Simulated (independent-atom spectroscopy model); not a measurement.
## YbMoBrO₄: photoelectron survey

Material: YbMoBrO₄, density 5.156 g/cm³ (from a DFT-relaxed cell). Peak areas are calculated for a homogeneous solid (computed cross sections, dipole angular factors, TPP-2M paths, tabulated binding energies of the elements, no chemical shifts). The TPP-2M gap parameter is set to 0, which shortens the paths if the solid is an insulator. At this photon energy non-dipole terms are ignored and TPP-2M is extrapolated. Listed are full shells bound by more than 14 eV, with kinetic energy above 150 eV and area above 1 % of the strongest (a doublet is listed only if both partners pass the cuts on binding and kinetic energy, and then whole if its stronger partner passes 1 %); Auger lines and the 2s levels of N, O and F are left out, and shallow levels are bands in real solids.

Conditions: photon energy 9251.7 eV, 45° between source and analyser.

```tsv
binding energy (eV)	assignment	relative intensity
24.1	Yb 5p3/2	3.2
30.3	Yb 5p1/2	2.1
35.5	Mo 4p3/2	2.2
37.6	Mo 4p1/2	1.2
52.0	Yb 5s	2.4
63.2	Mo 4s	2.5
182.0	Br 3p3/2	5.8
182.4	Yb 4d5/2	13.6
189.0	Br 3p1/2	3.3
191.2	Yb 4d3/2	10.2
227.9	Mo 3d5/2	2.2
231.1	Mo 3d3/2	1.5
257.0	Br 3s	7.7
339.7	Yb 4p3/2	25.6
388.7	Yb 4p1/2	15.6
394.0	Mo 3p3/2	14.5
411.6	Mo 3p1/2	8.3
480.5	Yb 4s	14.5
506.3	Mo 3s	13.9
532.0	O 1s	10.8
1528.0	Yb 3d5/2	61.9
1550.0	Br 2p3/2	35.5
1576.0	Yb 3d3/2	45.7
1596.0	Br 2p1/2	19.8
1782.0	Br 2s	41.4
1950.0	Yb 3p3/2	100.0
2173.0	Yb 3p1/2	58.2
2398.0	Yb 3s	46.8
2520.0	Mo 2p3/2	74.2
2625.0	Mo 2p1/2	42.1
2866.0	Mo 2s	59.7
```
